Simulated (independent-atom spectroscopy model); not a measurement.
## X-ray reflectivity of IrO₂ / Ag / MgO / SiC

Calculated: specular X-ray reflectivity by Parratt recursion with Névot-Croce roughness and Henke factors; no beam divergence or background; θ is the grazing angle of incidence, not 2θ. Photon energy 17479.3 eV; layers from the top.

```
layer  density (g/cm³)  thickness (nm)  roughness of its top (nm)
 IrO₂            11.22             2.1                       0.69
   Ag             9.44            17.6                       0.63
  MgO              3.1               6                       0.19
  SiC             3.21       substrate                       0.62
```

```
θ (°)  log₁₀ R
 0.07    -0.02
 0.09    -0.03
 0.11    -0.04
 0.13    -0.05
 0.15    -0.07
 0.17    -0.10
 0.19    -0.20
 0.21    -1.15
 0.23    -0.96
 0.25    -1.05
 0.27    -1.96
 0.29    -1.92
 0.31    -1.55
 0.33    -1.74
 0.35    -2.51
 0.37    -2.69
 0.39    -2.13
 0.41    -2.13
 0.43    -2.53
 0.45    -3.69
 0.47    -2.90
 0.49    -2.55
 0.51    -2.65
 0.53    -3.18
 0.55    -4.66
 0.57    -3.27
 0.59    -3.00
 0.61    -3.13
 0.63    -3.71
 0.65    -5.50
 0.67    -3.71
 0.69    -3.43
 0.71    -3.55
 0.73    -4.07
 0.75    -5.04
 0.77    -4.10
 0.79    -3.83
 0.81    -3.93
 0.83    -4.34
 0.85    -4.81
 0.87    -4.40
 0.89    -4.19
 0.91    -4.27
 0.93    -4.57
 0.95    -4.82
 0.97    -4.63
 0.99    -4.50
 1.01    -4.57
 1.03    -4.78
 1.05    -4.91
 1.07    -4.82
 1.09    -4.75
 1.11    -4.81
 1.13    -4.96
 1.15    -5.05
 1.17    -5.00
 1.19    -4.96
 1.21    -5.02
 1.23    -5.13
 1.25    -5.20
```

The reflectivity stays below one half from 0.21° on. Away from its ends the grid shows 11 minima deeper than 0.02 in log₁₀ R, and log₁₀ R is -5.2 at 1.25°. Above the critical angle this step would barely resolve the fastest fringes.
